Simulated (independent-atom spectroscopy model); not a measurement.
Calculated: angle-resolved photoelectron peak ratio of a uniform film on a substrate, with effective attenuation lengths from TPP-2M inelastic mean free paths (nominal band gaps) corrected for elastic scattering by the single-scattering albedo, Dirac-Hartree-Slater cross sections, magic-angle geometry in the dipole approximation. Angles are from the surface normal. Film Hf (12.47 g/cm³) on GaN (6.15 g/cm³), photon energy 5414.7 eV, peaks Hf 3d5/2 (film) and Ga 2s (substrate).

Attenuation lengths: 4.76 nm for the film peak in the film, 5.17 nm for the substrate peak in the film and 5.36 nm in the substrate.

Problem. The model is R = R∞·[1 − exp(−d/(L_f cos θ))]/exp(−d/(L_s cos θ)), with L_f and L_s the lengths of the film and substrate peaks in the film, and R∞ = 3.115 the ratio of the two bulk signals. How thick is the film?

```
emission angle (°)  film/substrate ratio
                 0                  1.30
                10                  1.32
                20                  1.40
                30                  1.54
                40                  1.78
                45                  1.97
                50                  2.21
                55                  2.56
```

Solution. d = 1.7 nm. At normal emission 1 − exp(−d/L_f) = 0.300 and exp(−d/L_s) = 0.720, which gives R ≈ 1.30.
